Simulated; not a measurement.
Si (space group P6_3/mmc)

```yaml
crystal:
  lattice:
    - [3.83218, 0.00000, 0.00000]
    - [-1.91609, 3.31877, 0.00000]
    - [0.00000, 0.00000, 6.34196]
  atoms:
    - { symbol: Si, position: [0.33333, 0.66667, 0.06308] }
    - { symbol: Si, position: [0.66667, 0.33333, 0.93692] }
    - { symbol: Si, position: [0.66667, 0.33333, 0.56308] }
    - { symbol: Si, position: [0.33333, 0.66667, 0.43692] }
```

In each cell atom 2 (Si, nearest neighbour Si at 2.353 Å; its periodic images, 3.8 Å or more away, move with it) moves by s·(0.577, 0.577, 0.577) (along Cartesian [111]), the rest being held.

All values below come from r2SCAN (plane waves to 500 eV, PAW, scalar-relativistic). k mesh 8×8×4 (Γ-centred), Fermi-Dirac smearing 0.05 eV. The energy includes the smearing's −TS. As the smearing reaches across the gap at some points, energies and forces of such displacements shift with the k mesh and the smearing. Si was relaxed with its symmetry unable to fall. This structure of Si comes from the Materials Project and wasn't matched to a measured cell, so whether it has been observed is unchecked; the measured ambient cells at hand have space group No. 227. ΔE is measured from the undisplaced structure.

The scan covers s from -0.710 to 0.710 Å in 11 points.

Problem. Is the energy the same for displacements of ±0.710 Å, and if not, which side lies higher?

Solution. Not even: the positive side lies higher at ±0.710 Å. With its periodic images moving along, the atom's site symmetry in this cell is 3m..

Problem. What is the energy change at s = 0.710 Å?

Solution. 5682 meV/cell.

Problem. What force acts on the atom along the line at s = -0.710 Å?

Solution. 3.65 eV/Å.

Problem. What is the force constant k = d²E/ds² of this move at s = 0?

Solution. 14.0 eV/Å².

(For displaced atoms, the force is minus the slope of the energy, and its curvature is a force constant, which sets phonon frequencies.)
